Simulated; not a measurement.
An input:

Input:
```yaml
crystal:
  lattice:
    - [4.0990178051, 0.0, 0.0]
    - [0.0, 4.0990178051, 0.0]
    - [0.0, 0.0, 33.0]
  periodic: [true, true, false]
  atoms:
    - { symbol: Ca, position: [0.0, 0.5, 0.4584017223] }
    - { symbol: Se, position: [0.5, 0.0, 0.452579842] }
    - { symbol: Se, position: [0.0, 0.5, 0.547420158] }
    - { symbol: Ca, position: [0.5, 0.0, 0.5415982777] }
kpoints:
  mp_grid: { grid: [8, 8, 1] }
hamiltonian:
  xc: r2scan
  dispersion: d4
  pseudopotentials: { kind: paw }
scf:
  occupations: { method: gaussian, width: 0.01 }
relax:
  f_tol: 0.002
  max_steps: 80
  cell: { stress_2d_tol: 0.01 }
output:
  eigenvalues: true
```

Task: How many symmetry operations and irreducible k-points will the run report?

Result: 16 operations, 15 of 64 k-points.

Task: With a cutoff of 500 eV, how many plane waves at Γ?

Result: 14169.

It took about 2.9 core-minutes (a rough figure) on shared server cores.

Space group P4/nmm (square). The layer was typed in or built on a layer type; whether it exists free-standing was not checked. Symmetry was held in the r²SCAN+D4 relaxation; its stability against distortions is not shown here.

Potentials: the later of the program's two PAW sets.

The program is a plane-wave DFT code.
